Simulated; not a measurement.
Relaxed candidate structures of GaC:

A. Fm-3m (No. 225), cF8, rock salt type; a = 4.359 Å, b = 4.359 Å, c = 4.359 Å, α = 90.00°, β = 90.00°, γ = 90.00°; C 4a (0.000, 0.000, 0.000); Ga 4b (0.500, 0.500, 0.500)

B. F-43m (No. 216), cF8, zinc blende type; a = b = c = 4.6519 Å, α = β = γ = 90.00°; C 4c (0.250, 0.250, 0.250); Ga 4a (0.000, 0.000, 0.000)

Task: Rank these by energy per atom (lowest first), as r2SCAN (plane waves to 500 eV, PAW, scalar-relativistic) gives it.

Result: B (reference, the lowest among the structures calculated here), A (+0.26 eV/atom)

Each run could gain symmetry but not lose that of its start, so entries can be saddle points. All of these are generated cells (placed on structure types, drawn at random, substituted or restacked) that were not matched to a known phase here. The real structure of this composition may not be among these, and whether this composition forms is not checked here. Energies are at zero temperature and pressure, without zero-point motion. Each cell has its own k-point mesh; energy differences are given only to the digits this allows. No spin polarisation in the result. The relaxed primitive cell holds an odd number of electrons. A magnetic state may lie lower.
